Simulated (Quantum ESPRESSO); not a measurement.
Field gradients of BaSrH$_{3}$I from PBE PAW (JTH datasets; density from pw.x of a modified build of Quantum ESPRESSO, gradients reconstructed from it by a script), 30 Ha, k-mesh 6×6×3 through Γ:

```
CELL_PARAMETERS angstrom
      4.38566     0.00000     0.00000
     -2.19283     3.79809     0.00000
      0.00000     0.00000     7.97143
ATOMIC_POSITIONS crystal
  Sr 0.66667 0.33333 0.67778
  Ba 0.33333 0.66667 0.31513
  H  0.66667 0.33333 0.37181
  H  0.33333 0.66667 0.64889
  H  0.00000 0.00000 0.50136
  I  0.00000 0.00000 0.98502
```
The cell was made here from a computed Materials Project entry: one of 2 Ba replaced by Sr, cell and atoms relaxed (PBE without dispersion, pw.x of Quantum ESPRESSO, symmetry kept). The parent is Ba2H3I in P-3m1; whether this form has been observed was not checked. The swapped cell is a model, not a known phase. Stability against distortions was not tested.

Vzz is the sum of three terms, each taken along its main axis: the smooth valence density, the ions (nucleus and frozen core) with the augmentation charges of all other spheres, and the all-electron minus smooth density in the atom's own sphere. The split hangs on the datasets.  Cores are frozen. Sr, Ba, I had no test against all-electron runs. Spin–orbit coupling is left out, a limit on Ba, I.

| site | smooth valence density | ions and other spheres | own sphere | Vzz (a.u.) |
|---|---|---|---|---|
| Sr (atom 1) | -0.002 | 0.008 | ___ | ___ |
| Ba (atom 2) | 0.026 | -0.020 | ___ | ___ |
| I (atom 6) | -0.071 | 0.080 | ___ | ___ |

Q: What belongs in the gaps?

A: 
- Sr (atom 1), own sphere: 0.209
- Sr (atom 1), Vzz (a.u.): 0.214
- Ba (atom 2), own sphere: 0.564
- Ba (atom 2), Vzz (a.u.): 0.571
- I (atom 6), own sphere: 0.941
- I (atom 6), Vzz (a.u.): 0.950
